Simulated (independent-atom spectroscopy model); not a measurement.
**PrFe₄Cu₃O₁₂: photoelectron survey**

Material: PrFe₄Cu₃O₁₂, density 5.877 g/cm³ (from a DFT-relaxed cell). Simulated without chemical shifts from Dirac-Slater cross sections, dipole angular factors and TPP-2M paths; analyser transmission is flat. The TPP-2M gap parameter is set to 0, which shortens the paths if the solid is an insulator. Listed are full shells bound by more than 14 eV, with kinetic energy above 150 eV and area above 1 % of the strongest (a doublet is listed only if both partners pass the cuts on binding and kinetic energy, and then whole if its stronger partner passes 1 %); Auger lines and the 2s levels of N, O and F are left out, and shallow levels are bands in real solids.

Conditions: photon energy 1486.7 eV, 54.7° between source and analyser.

```csv
binding energy (eV),assignment,relative intensity
22.3,Pr 5p,2.6
52.7,Fe 3p,24.9
75.1,Cu 3p3/2,18.2
77.3,Cu 3p1/2,9.5
91.3,Fe 3s,11.0
115.1,Pr 4d,27.3
122.5,Cu 3s,10.5
217.6,Pr 4p3/2,10.9
236.3,Pr 4p1/2,5.2
304.5,Pr 4s,4.2
532.0,O 1s,96.8
706.8,Fe 2p3/2,100.0
719.9,Fe 2p1/2,51.2
844.6,Fe 2s,38.1
928.8,Pr 3d5/2,61.1
932.7,Cu 2p3/2,93.1
948.3,Pr 3d3/2,41.1
952.3,Cu 2p1/2,46.9
1096.7,Cu 2s,24.8
```
